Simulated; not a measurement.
Sn₄Te₃Se:
```
Sn4Te3Se
1.0
    2.00405     1.15704    21.85224
   -2.00405     1.15704    21.85224
    0.00000    -2.31408    21.85224
Sn Te Se
4 3 1
Direct
  0.94251   0.94251   0.94251
  0.19041   0.19041   0.19041
  0.43859   0.43859   0.43859
  0.68746   0.68746   0.68746
  0.24969   0.24969   0.24969
  0.49761   0.49761   0.49761
  0.74578   0.74578   0.74578
  0.99836   0.99836   0.99836
```

Relaxed with LDA. Special points in fractions of this cell's reciprocal vectors: Γ (0.000, 0.000, 0.000); T (0.500, 0.500, 0.500); H2 (0.831, 0.169, 0.500); H0 (0.500, -0.169, 0.169); L (0.500, 0.000, 0.000); S0 (0.334, -0.334, 0.000); S2 (0.666, 0.000, 0.334); F (0.500, 0.000, 0.500).

Question: List the band energies nearest the valence-band maximum at these points for plane-wave PAW LDA.

Answer: In eV from the valence-band maximum; about four levels below and three above (degenerate sets whole), none deeper than 8.9 eV; points with the same levels are listed once.

```json
[
 {"k": "Γ", "below": "-0.68 -0.68 -0.55 -0.55 -0.12", "above": "0.81 1.60 1.92"},
 {"k": "T", "below": "-0.68 -0.68 -0.55 -0.55 -0.50", "above": "0.89 1.60 1.92"},
 {"k": "H2", "below": "-1.92 -1.82 -1.76 -1.73", "above": "0.63 0.74 0.87"},
 {"k": "L", "below": "-2.07 -1.94 -1.85 -1.75", "above": "0.60 0.86 1.10"},
 {"k": "F", "below": "-1.99 -1.94 -1.90 -1.78", "above": "0.59 0.82 0.95"}
]
```

Space group R3m. The first step of the workflow began from a Materials Project structure, measured or hypothetical; the Crystallography Open Database copy checked does not list it. Whether it is the stable phase at ambient conditions was not checked. Symmetry was held in the LDA relaxation; whether a distortion lowers the energy is not shown. A crystal of weakly bound layers computed without a dispersion correction: the cell and the soft elastic constants depend strongly on that. Spin–orbit coupling is left out wherever it is not named.

Potentials: the later of the program's two PAW sets.
